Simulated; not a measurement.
BeS (CsCl type), relaxed with PBEsol (plane waves, PAW): a = b = c = 2.895 Å, α = β = γ = 90.00°.

- ΔH_f (eV/atom) = 0.32
- B₀ by P(V) fit (GPa) = 91.1

### Question
The same phase is relaxed and computed with r²SCAN in the same code. What are the cell and these values now?

### Answer
a = b = c = 2.941 Å, α = β = γ = 90.00°.

* **ΔH_f (eV/atom)**: 0.49
* **B₀ by P(V) fit (GPa)**: 82.7

Constructed cells (a structure type filled with these elements, in neither database checked): BeS, CsCl type. Unstable at this level: BeS, CsCl type with PBEsol; BeS, CsCl type with r²SCAN. All cells were relaxed under the symmetry of their starts (and spin orders); stability against distortions was not tested throughout.

Potentials: the earlier of the program's two PAW sets. The files were generated under PBE; for other functionals the program regenerates the frozen cores, and for LDA and PBEsol the local potential too.

The program is a plane-wave DFT code.

Formation energies count from the lowest solids of the elements computed at the same level, not from gases.
